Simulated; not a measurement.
AgI in space group P6_3mc (No. 186; Ag on 2a, Ag on 2b, I on 2a, I on 2b) at seven volumes, PBE+D3(BJ) (plane waves, PAW), shape and atoms relaxed at each. One row is withheld.

| V (Å³/atom) | P (GPa) | gap on the k-mesh (eV) |
|---|---|---|
| 28.332 | 2.66 | 1.32 |
| 29.266 | 1.55 | 1.36 |
| 30.200 | 0.65 | 1.40 |
| 31.134 | 0.00 | 1.45 |
| 32.068 | -0.52 | 1.49 |
| 33.002 | ? | ? |
| 33.936 | -1.06 | 1.58 |

Problem. Fit the shown pressures and predict the withheld one.

Solution. P = (3/2)B₀(x^(7/2) − x^(5/2))[1 + (3/4)(B′ − 4)(x − 1)] with x = (V₀/V)^(2/3). Least squares on the six rows gives V₀ = 31.123 Å³/atom, B₀ = 18.8 GPa, B′ = 9.19. At V = 33.002, x = 0.9617 and P = -0.83 GPa. The run itself gave -0.86 GPa.

Problem. Do the same for the gap.

Solution. A parabola in y = ln(V/V₀) gives E_g = 1.45 + (1.5)y + (1)y² eV; at y = 0.0586 that is 1.54 eV. The run gave 1.54 eV.

The first step of the workflow began from a Materials Project structure, measured or hypothetical. Its sites differ from those of the usual phase in this space group: another stacking or structure type. The PBE+D3(BJ) relaxation kept the symmetry of its start; its stability against distortions is not shown here. The run is not spin-polarised. Scalar-relativistic: spin–orbit coupling is off unless named, which matters more the heavier the elements.

Potentials: the later of the program's two PAW sets.
